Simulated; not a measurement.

These are results of DFT, PBEsol, PAW, plane waves, not measurements.

The input as it was run:

```yaml
crystal:
  lattice:
    - [8.340016, 0.000000, 0.000000]
    - [0.000000, 8.340016, 0.000000]
    - [0.000000, 0.000000, 8.340016]
  atoms:
    - { symbol: Zn, position: [0.873532, 0.373366, 0.370344] }
    - { symbol: Zn, position: [0.374870, 0.874027, 0.374100] }
    - { symbol: Zn, position: [0.374860, 0.372982, 0.874735] }
    - { symbol: Zn, position: [0.127357, 0.124785, 0.126122] }
    - { symbol: Zn, position: [0.878116, 0.869949, 0.878354] }
    - { symbol: Zn, position: [0.492172, 0.491197, 0.258186] }
    - { symbol: Zn, position: [0.624479, 0.625691, 0.125634] }
    - { symbol: Zn, position: [0.630139, 0.125654, 0.623107] }
    - { symbol: Zn, position: [0.126697, 0.626301, 0.627651] }
    - { symbol: Ga, position: [0.497994, 0.997870, 0.996773] }
    - { symbol: Ga, position: [0.748276, 0.245636, 0.000735] }
    - { symbol: Ga, position: [0.743217, 0.999760, 0.250221] }
    - { symbol: Ga, position: [0.001315, 0.499214, 0.005845] }
    - { symbol: Ga, position: [0.248646, 0.748005, 0.001414] }
    - { symbol: Ga, position: [0.999475, 0.005089, 0.500913] }
    - { symbol: Ga, position: [0.500166, 0.501262, 0.498648] }
    - { symbol: Ga, position: [0.247153, 0.246472, 0.499759] }
    - { symbol: Ga, position: [0.250932, 0.508740, 0.252609] }
    - { symbol: Ga, position: [0.503502, 0.251742, 0.251561] }
    - { symbol: Ga, position: [0.748736, 0.751460, 0.500148] }
    - { symbol: Ga, position: [0.248167, 0.000003, 0.753329] }
    - { symbol: Ga, position: [0.747201, 0.498832, 0.751476] }
    - { symbol: Ga, position: [0.001181, 0.746098, 0.248982] }
    - { symbol: Ga, position: [0.999598, 0.253252, 0.751812] }
    - { symbol: Ga, position: [0.503891, 0.748537, 0.747740] }
    - { symbol: O, position: [0.509113, 0.010008, 0.234190] }
    - { symbol: O, position: [0.739093, 0.239871, 0.238431] }
    - { symbol: O, position: [0.510714, 0.238100, 0.006376] }
    - { symbol: O, position: [0.734140, 0.012882, 0.008744] }
    - { symbol: O, position: [0.010959, 0.516071, 0.237052] }
    - { symbol: O, position: [0.241994, 0.741978, 0.238522] }
    - { symbol: O, position: [0.009506, 0.740515, 0.010541] }
    - { symbol: O, position: [0.239919, 0.511242, 0.008380] }
    - { symbol: O, position: [0.006649, 0.014707, 0.735769] }
    - { symbol: O, position: [0.239741, 0.238832, 0.739640] }
    - { symbol: O, position: [0.010912, 0.242112, 0.511334] }
    - { symbol: O, position: [0.239688, 0.014096, 0.508194] }
    - { symbol: O, position: [0.260412, 0.259917, 0.263491] }
    - { symbol: O, position: [0.488120, 0.262652, 0.486650] }
    - { symbol: O, position: [0.260863, 0.485498, 0.488715] }
    - { symbol: O, position: [0.511161, 0.508104, 0.738935] }
    - { symbol: O, position: [0.738882, 0.737289, 0.740065] }
    - { symbol: O, position: [0.512050, 0.741564, 0.509025] }
    - { symbol: O, position: [0.736018, 0.511461, 0.511096] }
    - { symbol: O, position: [0.764922, 0.761532, 0.261571] }
    - { symbol: O, position: [0.988705, 0.991107, 0.261022] }
    - { symbol: O, position: [0.986074, 0.756252, 0.487570] }
    - { symbol: O, position: [0.761257, 0.991096, 0.485069] }
    - { symbol: O, position: [0.763190, 0.262314, 0.763613] }
    - { symbol: O, position: [0.984932, 0.489353, 0.766863] }
    - { symbol: O, position: [0.988827, 0.258267, 0.988774] }
    - { symbol: O, position: [0.757342, 0.493872, 0.984501] }
    - { symbol: O, position: [0.263118, 0.758377, 0.761143] }
    - { symbol: O, position: [0.489084, 0.985243, 0.761659] }
    - { symbol: O, position: [0.491350, 0.761223, 0.985177] }
    - { symbol: O, position: [0.263452, 0.986882, 0.988870] }
    - { symbol: O, position: [0.614499, 0.366554, 0.831052] }
  symmetry: { detect: false }
kpoints:
  mp_grid: { grid: [1, 1, 1], shift: [0.25, 0.25, 0.25] }
hamiltonian:
  xc: pbesol
scf:
  occupations: { method: fermi_dirac, width: 0.01 }
relax:
  f_tol: 0.03
  max_steps: 80
  escape_saddle: false
  adjacent_minimum: "off"
output:
  forces: true
  eigenvalues: true
  populations: true
```

Started with:

```sh
dft run in.yaml --threads 4 --pin off --max-ram 61750MiB --runs-dir r --events-out ev --progress --plain --backend cuda --devices 0, --max-vram 37GiB
```

The program printed, less machine lines and repeats, with […] for rows cut from tables:

```
Pseudopotentials: kind: paw
Functional definition: PBEsol
  exchange = pbesol_x
  correlation = pbesol_c
Crystal: 57 atoms, lattice volume = 580.097 Å³
Basis set: ecut = 420 eV, 11363 PW (Γ), exchange–correlation on 120×120×120 points (8 copies of the dense FFT grid, shifted against one another)
Bands: 311, of which v1, the nominal top of the filled ones, is band 254 counted from 1 (253 counted from 0)
Symmetry: 1 space group operations
k-points: 1
Non-local potential: Zn, projectors of the file, l = 0: 2, l = 1: 2, l = 2: 3, l = 3: 1
Non-local potential: Ga, projectors of the file, l = 0: 2, l = 1: 2, l = 2: 3, l = 3: 1
Non-local potential: O, projectors of the file, l = 0: 2, l = 1: 2, l = 2: 1
PAW form: soft (Blöchl's): semilocal exchange-correlation on the pseudo side does not see the compensation charge
PAW frozen core: Zn, regenerated for the run's functional, and the local potential with it (the file was generated under x = pbe(κ = 0.804, μ = 0.2195149727645171), c = pbe(β = 0.06672455060314922))
[…]
Initial density: superposition of atomic densities (neutral atoms: chi_scale 0, normalization atom), corrected by the library's trained network
Initial wavefunctions: pseudopotential atomic-orbital guess
Functional: x = pbesol(κ = 0.804, μ = 0.12345679012345678), c = pbesol(β = 0.046)
SCF iter   1: F=—  HF=-107366.742979 eV  |F-HF|=—  |Δ(HF+E_count)|=         —  Δρ=2.08e-2  dr2=2.16e0  ethr=1.77e-3  ⟨swp⟩=5.0  Hψ=1115  notcnv=0  defer=26
[…]
SCF iter   2: F=—  HF=-107366.169338 eV  |F-HF|=—  |Δ(HF+E_count)|=   5.74e-1  Δρ=5.83e-3  dr2=1.63e-1  ethr=4.26e-4  ⟨swp⟩=2.0  Hψ=500  notcnv=0  defer=50
[…]
relax step   1: F+E_penalty+E_count = -107366.12559448 eV  Δ(F+E_penalty+E_count) = +0.000e0 eV  max|allowed force component| = 6.969e0 eV/Å  Δτ_max = 0.0000 Å  (31 SCF iters, dr2 threshold 2.25e-5 eV, accepted)
Initial density: handed on by an earlier stage of this run
Initial wavefunctions: those handed on with the density
[…]
relax step   2: F+E_penalty+E_count = -107372.18355363 eV  Δ(F+E_penalty+E_count) = -6.058e0 eV  max|allowed force component| = 3.832e0 eV/Å  Δτ_max = 0.1999 Å  (10 SCF iters, dr2 threshold 1.00e-4 eV, accepted)
[…]
relax step   3: F+E_penalty+E_count = -107375.72309584 eV  Δ(F+E_penalty+E_count) = -3.540e0 eV  max|allowed force component| = 2.050e0 eV/Å  Δτ_max = 0.1949 Å  (11 SCF iters, dr2 threshold 1.00e-4 eV, accepted)
[…]
relax step   4: F+E_penalty+E_count = -107377.23158860 eV  Δ(F+E_penalty+E_count) = -1.508e0 eV  max|allowed force component| = 1.549e0 eV/Å  Δτ_max = 0.2000 Å  (10 SCF iters, dr2 threshold 1.00e-4 eV, accepted)
[…]
relax step   5: F+E_penalty+E_count = -107378.51140844 eV  Δ(F+E_penalty+E_count) = -1.280e0 eV  max|allowed force component| = 1.118e0 eV/Å  Δτ_max = 0.1949 Å  (10 SCF iters, dr2 threshold 1.00e-4 eV, accepted)
[…]
relax step   6: F+E_penalty+E_count = -107378.82632138 eV  Δ(F+E_penalty+E_count) = -3.149e-1 eV  max|allowed force component| = 1.786e0 eV/Å  Δτ_max = 0.1962 Å  (7 SCF iters, dr2 threshold 1.00e-4 eV, accepted)
[…]
relax step   7: F+E_penalty+E_count = -107379.17963167 eV  Δ(F+E_penalty+E_count) = -3.533e-1 eV  max|allowed force component| = 4.158e-1 eV/Å  Δτ_max = 0.0717 Å  (6 SCF iters, dr2 threshold 1.00e-4 eV, accepted)
[…]
relax step   8: F+E_penalty+E_count = -107379.53779626 eV  Δ(F+E_penalty+E_count) = -3.582e-1 eV  max|allowed force component| = 3.725e-1 eV/Å  Δτ_max = 0.2000 Å  (7 SCF iters, dr2 threshold 1.08e-5 eV, accepted)
[…]
relax step   9: F+E_penalty+E_count = -107379.91632655 eV  Δ(F+E_penalty+E_count) = -3.785e-1 eV  max|allowed force component| = 3.806e-1 eV/Å  Δτ_max = 0.1945 Å  (8 SCF iters, dr2 threshold 8.67e-6 eV, accepted)
[…]
relax step  10: F+E_penalty+E_count = -107379.94342650 eV  Δ(F+E_penalty+E_count) = -2.710e-2 eV  max|allowed force component| = 7.260e-1 eV/Å  Δτ_max = 0.1959 Å  (7 SCF iters, dr2 threshold 1.00e-4 eV, accepted)
[…]
relax step  11: F+E_penalty+E_count = -107380.20459645 eV  Δ(F+E_penalty+E_count) = -2.612e-1 eV  max|allowed force component| = 1.379e-1 eV/Å  Δτ_max = 0.2000 Å  (7 SCF iters, dr2 threshold 1.00e-4 eV, accepted)
[…]
relax step  12: F+E_penalty+E_count = -107380.22761081 eV  Δ(F+E_penalty+E_count) = -2.301e-2 eV  max|allowed force component| = 1.090e-1 eV/Å  Δτ_max = 0.1639 Å  (8 SCF iters, dr2 threshold 1.19e-6 eV, accepted)
[…]
relax step  13: F+E_penalty+E_count = -107380.23044607 eV  Δ(F+E_penalty+E_count) = -2.835e-3 eV  max|allowed force component| = 9.960e-2 eV/Å  Δτ_max = 0.0435 Å  (8 SCF iters, accepted)
[…]
relax step  14: F+E_penalty+E_count = -107380.24505791 eV  Δ(F+E_penalty+E_count) = -1.461e-2 eV  max|allowed force component| = 1.598e-1 eV/Å  Δτ_max = 0.2000 Å  (7 SCF iters, dr2 threshold 6.19e-6 eV, accepted)
[…]
relax step  15: F+E_penalty+E_count = -107380.24775895 eV  Δ(F+E_penalty+E_count) = -2.701e-3 eV  max|allowed force component| = 2.250e-1 eV/Å  Δτ_max = 0.0513 Å  (6 SCF iters, dr2 threshold 2.13e-5 eV, accepted)
[…]
relax step  16: F+E_penalty+E_count = -107380.29141024 eV  Δ(F+E_penalty+E_count) = -4.365e-2 eV  max|allowed force component| = 3.686e-1 eV/Å  Δτ_max = 0.2000 Å  (7 SCF iters, dr2 threshold 5.06e-5 eV, accepted)
preconditioner: auto → Resta (q_TF=auto, 2.669 Å⁻¹)  ε∞=5.5  [insulator: Δε(μ)=1.907 eV  Ē_g=16.305 eV  σ=0.010 eV  W_gap=1.00  n_scr=178 (ndim 8)  ℏωp=34.7 eV  f_vac=0.019  D(μ)=0.00/eV (n_scr^D=0)  ε∞_Penn≈5.5]
[…]
SCF 17 converged in 6 iterations: F = -107380.329588 eV  dr2 = 1.03e-5
  greatest PAW one-centre occupation: 0.998 electrons in one spin orbital (limit 2), on the Ga atom at site 20 (counted from 0), in its partial waves of l = 2
relax step  17: F+E_penalty+E_count = -107380.32958849 eV  Δ(F+E_penalty+E_count) = -3.818e-2 eV  max|allowed force component| = 4.564e-2 eV/Å  Δτ_max = 0.0836 Å  (6 SCF iters, dr2 threshold 1.00e-4 eV, accepted)
[…]
preconditioner: auto → Resta (q_TF=auto, 2.669 Å⁻¹)  ε∞=5.5  [insulator: Δε(μ)=1.903 eV  Ē_g=16.300 eV  σ=0.010 eV  W_gap=1.00  n_scr=178 (ndim 8)  ℏωp=34.7 eV  f_vac=0.019  D(μ)=0.00/eV (n_scr^D=0)  ε∞_Penn≈5.5]
[…]
SCF 18 converged in 4 iterations: F = -107380.329591 eV  dr2 = 7.53e-8
relax step  18: F+E_penalty+E_count = -107380.32959136 eV  Δ(F+E_penalty+E_count) = -2.870e-6 eV  max|allowed force component| = 4.575e-2 eV/Å  Δτ_max = 0.0000 Å  (4 SCF iters, accepted)
[…]
preconditioner: auto → Resta (q_TF=auto, 2.669 Å⁻¹)  ε∞=5.5  [insulator: Δε(μ)=1.907 eV  Ē_g=16.301 eV  σ=0.010 eV  W_gap=1.00  n_scr=178 (ndim 8)  ℏωp=34.7 eV  f_vac=0.019  D(μ)=0.00/eV (n_scr^D=0)  ε∞_Penn≈5.5]
[…]
SCF iter   6: F=—  HF=-107380.330858 eV  |F-HF|=—  |Δ(HF+E_count)|=   5.76e-7  Δρ=5.49e-6  dr2=1.98e-7  ethr=5.57e-10  ⟨swp⟩=2.0  Hψ=505  notcnv=0  defer=53
SCF iter   7: F=-107380.330858 eV  HF=-107380.330858 eV  |F-HF|=2.77e-8  |Δ(HF+E_count)|=   3.38e-9  Δρ=2.96e-6  dr2=4.85e-8  ethr=1.97e-11  ⟨swp⟩=10.0  Hψ=1352  notcnv=0
SCF 19 converged in 7 iterations: F = -107380.330858 eV  dr2 = 4.85e-8
  greatest PAW one-centre occupation: 0.998 electrons in one spin orbital (limit 2), on the Ga atom at site 16 (counted from 0), in its partial waves of l = 2
relax step  19: F+E_penalty+E_count = -107380.33085821 eV  Δ(F+E_penalty+E_count) = -1.267e-3 eV  max|allowed force component| = 1.678e-2 eV/Å  Δτ_max = 0.0179 Å  (7 SCF iters, accepted)
SCF converged after 7 iterations
Free energy (F): -107380.330858 eV
Harris-Foulkes:  -107380.330858 eV  (|F-HF|=2.77e-8)
Internal energy: -107380.330858 eV  (E = F + TS)
E sigma→0 (E₀):  -107380.330858 eV
Fermi energy:    11.224656 eV
--- Per-component energies (eV) ---
  E_band       = 386.150633
  E_kinetic    = 8678.928571
  E_local      = -52560.822225  (includes V_loc(G=0)·N_el)
  E_nonlocal   = 14082.398055
  E_hartree    = 23084.467692
  E_xc         = -4630.606346
  E_vxc        = -4378.911165  (∫ρ·V_xc dr)
  E_paw        = -52374.254430  (= ΣΔE_a)
  E_vpaw       = -11604.445092  (= ΣTr[D̂ρ^β])
  E_aug_tail   = 0.074041  (compensation charges beyond the density's cutoff)
  E_ewald      = -43682.629270
  E_core_change = 22.113052  (= ΣΔE_core)
  E_smearing   = -0.000000  (= −TS)
  E_closure    = 0.000000  (closes the sum)
  Σ components = -107380.330858   (vs F -107380.330858, Δ=0.00e0)
--- Forces (eV/Å), atoms counted from 1 ---
  atom   1  Zn     0.00207940    -0.00176876     0.00040738
  atom   2  Zn     0.00083128    -0.00145850    -0.00036358
  atom   3  Zn    -0.00441998    -0.00281536     0.00224705
  atom   4  Zn    -0.00250858    -0.00030215     0.00052621
  atom   5  Zn     0.00534597     0.00710125    -0.00734640
  atom   6  Zn     0.00057941     0.00179204     0.01677522
  atom   7  Zn    -0.00286168    -0.00211333     0.00453684
  atom   8  Zn     0.00164376    -0.00060559     0.00175876
  atom   9  Zn     0.00028598     0.00209800     0.00095153
  atom  10  Ga     0.00201048    -0.00012468     0.00030377
  atom  11  Ga     0.00158239    -0.00591530     0.00188342
  atom  12  Ga     0.00034495     0.00256377    -0.00024898
  atom  13  Ga     0.00059221     0.00196244    -0.00110266
  atom  14  Ga    -0.00384811     0.00112845    -0.00018445
  atom  15  Ga    -0.00127978    -0.00203509     0.00347551
  atom  16  Ga    -0.00480685    -0.00280847    -0.00012328
  atom  17  Ga    -0.00091266     0.00031964     0.00063237
  atom  18  Ga    -0.00831174    -0.00260169     0.00056124
  atom  19  Ga    -0.00061422    -0.01415906    -0.00232022
  atom  20  Ga     0.00589782     0.00802980    -0.00290256
  atom  21  Ga    -0.00292980     0.00298336    -0.00020883
  atom  22  Ga     0.00058234    -0.00071904     0.00200241
  atom  23  Ga     0.00143914     0.00152609    -0.00056770
  atom  24  Ga     0.00154107    -0.00436990    -0.00098071
  atom  25  Ga    -0.00053730     0.00418102     0.00260711
  atom  26  O     -0.00080054    -0.00021994     0.00076598
  atom  27  O     -0.00185941     0.00463841     0.00155785
  atom  28  O     -0.00141313     0.00556776    -0.00267955
  atom  29  O      0.00053335     0.00437653     0.00073220
  atom  30  O     -0.00025279    -0.00048487    -0.00071740
  atom  31  O      0.00173562    -0.00177605     0.00008846
  atom  32  O      0.00128117    -0.00227931    -0.00046936
  atom  33  O      0.00343517    -0.00187404    -0.00256981
  atom  34  O      0.00011871    -0.00015043    -0.00011505
  atom  35  O      0.00116729    -0.00107396     0.00041918
  atom  36  O      0.00332561     0.00232698    -0.00055697
  atom  37  O      0.00155545     0.00216534    -0.00180400
  atom  38  O      0.00428393     0.00283015     0.00087125
  atom  39  O      0.00377999     0.00305076    -0.00780133
  atom  40  O     -0.00222099     0.00297661    -0.00340561
  atom  41  O      0.00111067     0.00062283    -0.00094820
  atom  42  O      0.00217917     0.00181346    -0.00240126
  atom  43  O      0.00062384    -0.00652994    -0.00332206
  atom  44  O     -0.00602699    -0.00017346    -0.00175983
  atom  45  O     -0.00119658    -0.00117059    -0.00155687
  atom  46  O     -0.00123148    -0.00114790    -0.00037667
  atom  47  O     -0.00124982    -0.00215933    -0.00139949
  atom  48  O     -0.00083910    -0.00214562     0.00119094
  atom  49  O     -0.00094039     0.00452986     0.00079064
  atom  50  O     -0.00409352    -0.00095014     0.00052765
  atom  51  O     -0.00081318    -0.00012001     0.00138721
  atom  52  O      0.00075193    -0.00245316    -0.00201567
  atom  53  O      0.00089140     0.00014436     0.00004520
  atom  54  O      0.00025539    -0.00298003    -0.00029176
  atom  55  O     -0.00145671     0.00012789     0.00143335
  atom  56  O      0.00246093     0.00091491     0.00066313
  atom  57  O      0.00320292    -0.00028251     0.00139640
  max |Σ_I F_I| component: 2.34e-5 eV/Å
--- Band table (eV) ---
  k-point 0: bands = ["-10.1435", "-9.8157", "-9.8119", "-9.6772", "-9.3139", "-9.2806", "-9.2043", "-8.9543", "-8.9007", "-8.8062", "-8.7346", "-8.6838", "-8.6570", "-8.6498", "-8.6296", "-8.5805", "-8.5733", "-8.5492", "-8.5375", "-8.5230", "-8.4906", "-8.4479", "-8.4242", "-8.4137", "-8.3963", "-8.3663", "-8.3651", "-8.3534", "-8.3172", "-8.2241", "-7.9475", "-7.5009", "-4.2142", "-4.1773", "-4 …
--- Relaxed structure (19 steps of the walk, 19 accepted, 0 SCFs on fresh bases) ---
  F+E_penalty+E_count = -107380.33085821 eV   max|allowed force component| = 1.678e-2 eV/Å
  atoms:
    - { symbol: Zn, position: [0.878249238572473, 0.3704391966485479, 0.37586230289432265] }
    - { symbol: Zn, position: [0.3745568274754014, 0.8742250110401408, 0.37590088676805916] }
    - { symbol: Zn, position: [0.3850220818335102, 0.38087513406784457, 0.8801209830731015] }
    - { symbol: Zn, position: [0.12224785014281621, 0.11813615332219791, 0.1345396209986747] }
    - { symbol: Zn, position: [0.8840316678676516, 0.8798751165794632, 0.8678869218728922] }
    - { symbol: Zn, position: [0.5726560778360213, 0.5681974784677684, 0.27997834767756213] }
    - { symbol: Zn, position: [0.6906735281742395, 0.6866417871033734, 0.03357001252041619] }
    - { symbol: Zn, position: [0.6260885744905454, 0.14097643697319298, 0.6368325652891582] }
    - { symbol: Zn, position: [0.1450842364033157, 0.6219879963348484, 0.6368158534053602] }
    - { symbol: Ga, position: [0.49829051516221456, 1.0021986153609173, 1.0018365642764044] }
    - { symbol: Ga, position: [0.7612549923135836, 0.23832484615044358, 0.0029476484310597562] }
    - { symbol: Ga, position: [0.7470493454490853, 0.9937687418074193, 0.2593259556048442] }
    - { symbol: Ga, position: [0.006288041667588937, 0.4942356974970289, 0.001873442563786797] }
    - { symbol: Ga, position: [0.24242364313900117, 0.7571760714962253, 0.0029827248100949143] }
    - { symbol: Ga, position: [0.9983436071611138, -0.005695346971375413, 0.5051749944042776] }
    - { symbol: Ga, position: [0.47800577531489746, 0.47391040324356626, 0.5543019882162546] }
    - { symbol: Ga, position: [0.2447815649654252, 0.24069517659040687, 0.4860759182979475] }
    - { symbol: Ga, position: [0.24683173964633454, 0.4981851279214125, 0.2471862786522056] }
    - { symbol: Ga, position: [0.5022679993371251, 0.2428583139201757, 0.24722338044492365] }
    - { symbol: Ga, position: [0.7506934157920213, 0.7466238862628464, 0.5180921841776561] }
    - { symbol: Ga, position: [0.25170428365786673, 0.013404566178221616, 0.7543135298915865] }
    - { symbol: Ga, position: [0.7636123968149352, 0.47430986927080077, 0.7455229072763536] }
    - { symbol: Ga, position: [-0.0020889647691028374, 0.7429883534742532, 0.2593891740291105] }
    - { symbol: Ga, position: [1.0175046708037294, 0.24762873936850366, 0.7543556972672891] }
    - { symbol: Ga, position: [0.47831321952284067, 0.7594500919063368, 0.7455016692297648] }
    - { symbol: O, position: [0.5133178304022468, 0.005567010137640004, 0.24050759245414585] }
    - { symbol: O, position: [0.7440078039023363, 0.2315497932304709, 0.24056340621059588] }
    - { symbol: O, position: [0.5201754989947789, 0.2356475168812885, 0.017897195689269355] }
    - { symbol: O, position: [0.7395556826510268, -0.004465987347679946, 0.01746360952314317] }
    - { symbol: O, position: [0.009621710982645477, 0.5092545912391936, 0.24055134714937526] }
    - { symbol: O, position: [0.235714624295231, 0.7398933893582818, 0.24062331334872436] }
    - { symbol: O, position: [-0.00026133328510470513, 0.7355088295654229, 0.017508534152897867] }
    - { symbol: O, position: [0.23976597112006529, 0.5160861344194058, 0.01791551832203036] }
    - { symbol: O, position: [0.014910137044526773, 0.010817410436403671, 0.7370248899622286] }
    - { symbol: O, position: [0.24504233898796748, 0.2409742449491092, 0.7346006182982067] }
    - { symbol: O, position: [0.012199534831949882, 0.2328946292723056, 0.508168835935348] }
    - { symbol: O, position: [0.23694787649279347, 0.008132222813608982, 0.5081745489443467] }
    - { symbol: O, position: [0.2652444052026019, 0.26118366306608126, 0.25122420972527454] }
    - { symbol: O, position: [0.4823445919072951, 0.24946808165302578, 0.47206522257236966] }
    - { symbol: O, position: [0.253687502953994, 0.4782916998237061, 0.4719713779155632] }
    - { symbol: O, position: [0.3720019834948288, 0.5651528938268536, 0.7296686909269234] }
    - { symbol: O, position: [0.7246708597706211, 0.7205510549100461, 0.7550761936067688] }
    - { symbol: O, position: [0.5147364597648364, 0.7335060026647032, 0.5062693253806871] }
    - { symbol: O, position: [0.7375928808157796, 0.5106734783270058, 0.5061743280368781] }
    - { symbol: O, position: [0.7528987281218279, 0.7487831146169756, 0.25940471313969354] }
    - { symbol: O, position: [0.9836608412641955, 0.9795692256948151, 0.26641672393501487] }
    - { symbol: O, position: [0.9857260835454656, 0.7543421009711223, 0.49642013771054133] }
    - { symbol: O, position: [0.7583985299655854, 0.9816485770939634, 0.4963574833225088] }
    - { symbol: O, position: [0.7990736549348587, 0.22660651202220292, 0.7758525386440093] }
    - { symbol: O, position: [0.9957997758235342, 0.48478901702322863, 0.7607972833789296] }
    - { symbol: O, position: [1.000191907521851, 0.26005200943089946, 0.9992504374767103] }
    - { symbol: O, position: [0.7713677239010255, 0.47896413477645755, 0.9856190008334523] }
    - { symbol: O, position: [0.23077192951979686, 0.7949733050885969, 0.7758314634748125] }
    - { symbol: O, position: [0.4888530436377123, 0.9917018239214895, 0.7607948228660509] }
    - { symbol: O, position: [0.4830129667983205, 0.7672624077050246, 0.9855415863124484] }
    - { symbol: O, position: [0.2640909501938425, 0.9960721104687422, 0.9992440168473599] }
    - { symbol: O, position: [0.5693491756669281, 0.36802653794504814, 0.7296414818305834] }
--- Löwdin populations: 57 sites ---
  site symbol       q [e]
     0     Zn     10.5075
     1     Zn     10.5074
[…]
    55      O      6.7803
    56      O      6.8365
  spilling = 0.004977 (of n_electrons = 508.000000)
```

Total energies depend on the potentials used, so only differences within one code and one set of settings carry meaning.

One k point and one spin start were run, so the state needn't be the lowest, and an added charge can sit in a band of the host.

Time: 50 s of wall time on one NVIDIA H100 with 4 processor threads, on a host shared with other runs; peak host memory 1.3 GiB.
